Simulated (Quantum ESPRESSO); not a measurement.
## Band energies of FeP₄

```
CELL_PARAMETERS angstrom
      2.49031    -5.09584     0.00000
      2.49031     5.09584     0.00000
      0.00000     0.00000     5.52209
ATOMIC_POSITIONS crystal
  P  0.00218 0.63752 0.13419
  P  0.99782 0.36248 0.63419
  P  0.63752 0.00218 0.86581
  P  0.36248 0.99782 0.36581
  P  0.30725 0.27035 0.80259
  P  0.69275 0.72965 0.30259
  P  0.27035 0.30725 0.19741
  P  0.72965 0.69275 0.69741
  Fe 0.17345 0.82655 0.75000
  Fe 0.82655 0.17345 0.25000
```

PBEsol (pw.x of Quantum ESPRESSO, ONCV potentials, scalar-relativistic); path ΓXSRAZΓYX1A1TY,ZT; energies in eV from the valence-band maximum.

| k (1/Å) | point | band 32 | band 33 | band 34 | band 35 | band 36 | band 37 | band 38 | band 39 |
|---|---|---|---|---|---|---|---|---|---|
| 0.00 | Γ | -1.43 | -0.85 | -0.54 | -0.35 | -0.31 | 1.14 | 1.71 | 1.83 |
| 0.59 |  | -1.15 | -1.00 | -0.70 | -0.69 | -0.05 | 1.02 | 1.53 | 1.90 |
| 0.78 | X | -1.20 | -0.90 | -0.87 | -0.63 | -0.38 | 1.01 | 1.63 | 1.73 |
| 0.78 | S | -1.28 | -0.98 | -0.80 | -0.60 | -0.14 | 1.16 | 1.55 | 1.87 |
| 0.97 |  | -1.27 | -0.97 | -0.86 | -0.62 | -0.28 | 1.35 | 1.56 | 1.79 |
| 1.35 | R | -1.69 | -0.94 | -0.94 | -0.74 | -0.74 | 1.35 | 1.35 | 1.87 |
| 1.35 | A | -1.74 | -0.99 | -0.99 | -0.70 | -0.70 | 1.29 | 1.29 | 1.92 |
| 1.94 |  | -1.24 | -0.74 | -0.74 | -0.39 | -0.39 | 1.61 | 1.61 | 1.96 |
| 2.13 | Z | -1.02 | -0.87 | -0.87 | -0.33 | -0.33 | 1.77 | 1.77 | 2.21 |
| 2.51 |  | -1.22 | -0.70 | -0.54 | -0.36 | -0.32 | 1.17 | 1.69 | 1.90 |
| 2.70 | Γ | -1.43 | -0.85 | -0.54 | -0.35 | -0.31 | 1.14 | 1.71 | 1.83 |
| 3.11 |  | -1.52 | -1.07 | -0.84 | -0.72 | -0.28 | 1.03 | 1.43 | 1.90 |
| 3.32 | Y | -1.31 | -1.09 | -1.07 | -0.94 | 0.00 | 1.09 | 1.28 | 1.58 |
| 3.64 |  | -1.26 | -1.09 | -0.94 | -0.65 | -0.45 | 1.16 | 1.36 | 2.06 |
| 3.80 | X1 | -1.20 | -0.90 | -0.87 | -0.63 | -0.38 | 1.01 | 1.63 | 1.73 |
| 4.08 |  | -1.49 | -1.06 | -0.71 | -0.67 | -0.49 | 1.25 | 1.71 | 1.83 |
| 4.37 | A1 | -1.74 | -0.99 | -0.99 | -0.70 | -0.70 | 1.29 | 1.29 | 1.92 |
| 4.53 |  | -1.82 | -0.88 | -0.88 | -0.66 | -0.66 | 1.19 | 1.19 | 1.92 |
| 4.85 | T | -1.48 | -0.81 | -0.81 | -0.63 | -0.63 | 0.93 | 0.93 | 1.29 |
| 4.99 |  | -1.26 | -0.88 | -0.86 | -0.65 | -0.46 | 0.77 | 0.90 | 1.36 |
| 5.42 | Y | -1.31 | -1.09 | -1.07 | -0.94 | 0.00 | 1.09 | 1.28 | 1.58 |
| 5.42 | Z | -1.02 | -0.87 | -0.87 | -0.33 | -0.33 | 1.77 | 1.77 | 2.21 |
| 5.66 |  | -1.13 | -0.64 | -0.64 | -0.48 | -0.48 | 1.41 | 1.41 | 1.85 |
| 6.03 | T | -1.48 | -0.81 | -0.81 | -0.63 | -0.63 | 0.93 | 0.93 | 1.29 |

The PBEsol gap is indirect, 0.77 eV, from Y to 25 % of the way from T to Y; the smallest direct gap is 1.05 eV.

Geometry of the Materials Project entry, not relaxed at this level.

The runs are not spin-polarised; magnetic order was not tried.

Letters of k points follow the standard setting of the lattice, whose axes may be ordered differently from the printed cell.
